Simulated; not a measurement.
# Vacancy hop by nudged elastic band: BaIF

Input:

```yaml
crystal:
  lattice:
    - [9.273502, 0.0, 0.0]
    - [0.0, 9.273502, 0.0]
    - [0.0, 0.0, 7.932491]
  atoms:
    - { symbol: Ba, position: [0.12517808, 0.12361635, 0.17029182] }
    - { symbol: Ba, position: [0.37507553, 0.37446943, 0.83031377] }
    - { symbol: I, position: [0.12447579, 0.12686687, 0.64995943] }
    - { symbol: I, position: [0.3747643, 0.3748269, 0.34604425] }
    - { symbol: F, position: [0.37388431, 0.12907817, 0.00012017] }
    - { symbol: F, position: [0.12154442, 0.3745838, -0.00154398] }
    - { symbol: Ba, position: [0.12783892, 0.62515785, 0.16804563] }
    - { symbol: Ba, position: [0.37336261, 0.8794646, 0.82459197] }
    - { symbol: I, position: [0.122841, 0.62728451, 0.64829581] }
    - { symbol: I, position: [0.37607711, 0.87643708, 0.34959234] }
    - { symbol: F, position: [0.37059905, 0.62542095, 0.00036159] }
    - { symbol: F, position: [0.12376723, 0.87206096, -0.00030524] }
    - { symbol: Ba, position: [0.62161273, 0.12433761, 0.1712096] }
    - { symbol: Ba, position: [0.87142114, 0.37808626, 0.82701898] }
    - { symbol: I, position: [0.62464568, 0.12414128, 0.65749184] }
    - { symbol: I, position: [0.87650882, 0.37114331, 0.35067834] }
    - { symbol: F, position: [0.87384596, 0.12141791, -0.00204716] }
    - { symbol: F, position: [0.62572707, 0.37446455, -0.00022243] }
    - { symbol: Ba, position: [0.61995973, 0.6202302, 0.17465179] }
    - { symbol: Ba, position: [0.86970521, 0.87575559, 0.83051496] }
    - { symbol: I, position: [0.62613513, 0.62382454, 0.65111927] }
    - { symbol: I, position: [0.87213721, 0.876331, 0.34132463] }
    - { symbol: F, position: [0.6285973, 0.87186223, -0.00094225] }
kpoints:
  mp_grid: { grid: [2, 2, 2] }
magnetization:
  spin_polarized: false
scf:
  occupations: { method: fermi_dirac, width: 0.05 }
hamiltonian:
  pseudopotentials: { kind: paw }
  xc: pbe
basis:
  ecutwfc: 420
neb:
  images: 3
  relax_end_points: true
  climbing: true
  f_tol: 0.1
  max_iterations: 40
  order_check: false
  final_atoms:
    - { symbol: Ba, position: [0.12517808, 0.12361635, 0.17029182] }
    - { symbol: Ba, position: [0.37507553, 0.37446943, 0.83031377] }
    - { symbol: I, position: [0.12447579, 0.12686687, 0.64995943] }
    - { symbol: I, position: [0.3747643, 0.3748269, 0.34604425] }
    - { symbol: F, position: [0.37388431, 0.12907817, 0.00012017] }
    - { symbol: F, position: [0.12154442, 0.3745838, -0.00154398] }
    - { symbol: Ba, position: [0.12783892, 0.62515785, 0.16804563] }
    - { symbol: Ba, position: [0.37336261, 0.8794646, 0.82459197] }
    - { symbol: I, position: [0.122841, 0.62728451, 0.64829581] }
    - { symbol: I, position: [0.37607711, 0.87643708, 0.34959234] }
    - { symbol: F, position: [0.37059905, 0.62542095, 0.00036159] }
    - { symbol: F, position: [0.12376723, 0.87206096, -0.00030524] }
    - { symbol: Ba, position: [0.62161273, 0.12433761, 0.1712096] }
    - { symbol: Ba, position: [0.87142114, 0.37808626, 0.82701898] }
    - { symbol: I, position: [0.62464568, 0.12414128, 0.65749184] }
    - { symbol: I, position: [0.87650882, 0.37114331, 0.35067834] }
    - { symbol: F, position: [0.87384596, 0.12141791, -0.00204716] }
    - { symbol: F, position: [0.62572707, 0.37446455, -0.00022243] }
    - { symbol: Ba, position: [0.61995973, 0.6202302, 0.17465179] }
    - { symbol: Ba, position: [0.86970521, 0.87575559, 0.83051496] }
    - { symbol: I, position: [0.62613513, 0.62382454, 0.65111927] }
    - { symbol: I, position: [0.87213721, 0.876331, 0.34132463] }
    - { symbol: F, position: [0.87185369, 0.62519542, 0.00219359] }
```

The command:

```bash
dft run input.yaml --threads 4 --pin off --max-ram 8192MiB --backend cpu --events-out ev --progress --plain --runs-dir out
```

Origin of the cell: a database entry, scaled a little.

The cell is 2×2×1 cells of BaIF with one F taken out; atom 23 (F) hops into the empty site, 3.21 Å away before the end points are relaxed. All atoms were shaken by about 0.02 Å first.

Output (shortened):

```
SCF iter   1: F=—  HF=-113401.741873 eV  Δρ=2.25e-3  dr2=1.46e-1  defer=4
SCF iter   2: F=—  HF=-113401.739428 eV  Δρ=1.87e-3  dr2=1.23e-1  defer=34
SCF iter   3: F=—  HF=-113401.723142 eV  Δρ=1.81e-3  dr2=5.68e-2  defer=34
[… 7 lines left out …]
SCF iter  11: F=—  HF=-113401.707297 eV  Δρ=6.07e-6  dr2=6.00e-7  defer=150
SCF iter  12: F=—  HF=-113401.707297 eV  Δρ=2.37e-6  dr2=1.14e-7  defer=150
SCF iter  13: F=-113401.707297 eV  HF=-113401.707297 eV  Δρ=1.37e-6  dr2=2.39e-8
NEB iter   1: max|band force component| = 1.805e0 eV/Å  barrier→ = 1.8580 eV  barrier← = 1.8580 eV  Δτ_max = 0.1994 Å  (69 SCF iters)
NEB iter   2: max|band force component| = 6.334e-1 eV/Å  barrier→ = 1.3583 eV  barrier← = 1.3584 eV  Δτ_max = 0.1076 Å  (36 SCF iters)
NEB iter   3: max|band force component| = 1.185e-1 eV/Å  barrier→ = 1.2497 eV  barrier← = 1.2497 eV  CI = image 2  Δτ_max = 0.0402 Å  (40 SCF iters)
NEB iter   4: max|band force component| = 4.136e-2 eV/Å  barrier→ = 1.2369 eV  barrier← = 1.2369 eV  CI = image 2  Δτ_max = 0.0000 Å  (33 SCF iters)
--- NEB band (5 images, 4 band iterations, 178 SCF iterations, 68 more in tests of the images' electronic states and relaxations of end points) ---
  forward barrier  = 1.236922 eV
  backward barrier = 1.236929 eV
  lagrangian_above_aufbau_ev (what the smearing adds, to first order; not taken off the barriers): saddle image -0.027432 eV, end points -0.019981 and -0.020018 eV
  climbing image's point = of an order that was not read
  energies are F+E_penalty+E_count in eV, relative to image 0
  image     s (Å)  Δ vs image 0  max|band force component| (eV/Å)
      0    0.0000      0.000000                                 —
      1    0.8521      0.546772                          3.526e-2
  *   2    1.7043      1.236922                          4.136e-2
      3    2.5570      0.546149                          3.505e-2
      4    3.4096     -0.000008                                 —
```

The converged band:

```json
{"image": "0", "path over all atoms (Å)": "0.00", "ΔF (eV)": "0.000", "F x": "5.77", "y": "8.12", "z (Å)": "-0.01"}
{"image": "1", "path over all atoms (Å)": "0.85", "ΔF (eV)": "0.547", "F x": "6.34", "y": "7.56", "z (Å)": "0.00"}
{"image": "2", "path over all atoms (Å)": "1.70", "ΔF (eV)": "1.237", "F x": "6.94", "y": "6.95", "z (Å)": "0.00"}
{"image": "3", "path over all atoms (Å)": "2.56", "ΔF (eV)": "0.546", "F x": "7.55", "y": "6.35", "z (Å)": "0.00"}
{"image": "4", "path over all atoms (Å)": "3.41", "ΔF (eV)": "0.000", "F x": "8.11", "y": "5.78", "z (Å)": "0.00"}
```

Highest image (2), forces in eV/Å:

```xyz
23
Lattice="9.274 0.000 0.000 0.000 9.274 0.000 0.000 0.000 7.932" Properties=species:S:1:pos:R:3:forces:R:3 pbc="T T T" image=2
Ba    1.141    1.151    1.330   -0.030   -0.030   -0.002
Ba    3.473    3.484    6.594    0.030    0.030    0.003
I     1.221    1.232    5.108    0.008    0.008    0.024
I     3.392    3.403    2.817   -0.008   -0.008   -0.024
F     3.484    1.140   -0.004    0.002   -0.002    0.000
F     1.130    3.495   -0.004   -0.002    0.002    0.000
Ba    1.204    5.804    1.416   -0.001    0.018    0.015
Ba    3.410    8.104    6.508    0.001   -0.018   -0.015
I     1.135    5.754    5.162    0.001   -0.007    0.014
I     3.478    8.154    2.762   -0.001    0.007   -0.014
F     3.457    5.806    0.032   -0.001    0.001   -0.018
F     1.157    8.102   -0.040    0.001   -0.001    0.018
Ba    5.793    1.214    1.416    0.018   -0.001    0.015
Ba    8.094    3.421    6.508   -0.018    0.001   -0.015
I     5.743    1.146    5.162   -0.007    0.001    0.014
I     8.144    3.489    2.762    0.007   -0.001   -0.014
F     8.091    1.168   -0.040   -0.001    0.001    0.018
F     5.796    3.467    0.032    0.001   -0.001   -0.018
Ba    5.675    5.686    1.604   -0.026   -0.026    0.041
Ba    8.212    8.223    6.320    0.026    0.026   -0.041
I     5.759    5.770    5.134    0.004    0.004   -0.019
I     8.128    8.138    2.790   -0.004   -0.004    0.019
F     6.943    6.954   -0.004    0.000    0.000    0.000
```

Barrier of this path: 1.24 eV forwards, 1.24 eV backwards, after 4 band iterations.

Caveats: no moments, though an odd count or open d shells may carry them; no spin-orbit coupling, though heavy elements are present; the k mesh is coarse if the cell is a metal; a small cell with a neutral vacancy and no spin, whose shape can make like sites unlike; the cell is held at a rescaled volume, and strain moves barriers; the hop was drawn among near neighbours and need not be the easiest path; few images and a loose tolerance, and neither the top nor the ends were tested for their order.

The run took 8.6 min on 4 threads of Arm Neoverse V2, with other jobs on the host, peak memory 4.1 GiB, from the program's own first density.
